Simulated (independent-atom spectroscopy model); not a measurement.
Ion backscattering of Hf₃Ga

Material: Hf₃Ga, density 12.376 g/cm³ (from a DFT-relaxed cell). Simulated ion backscattering from a thin film (Rutherford cross sections with L'Ecuyer screening, mean atomic weights, no energy loss or resonances); ideal resolution, and atoms about as light as the ion give no peak.

Conditions: 2 MeV ⁷Li ions, scattering angle 165°.

```tsv
energy (keV)	assignment	relative intensity	kinematic factor	cross section (b/sr)
1345	Ga	6.2	0.6723	2.82
1713	Hf	100.0	0.8567	15.2
```

Question: How do the shares of the listed intensity compare with the atomic fractions?

Answer: Hf: 94.2 % of the intensity, 75.0 % of the atoms; Ga: 5.8 % of the intensity, 25.0 % of the atoms. The Rutherford cross section grows roughly as Z².
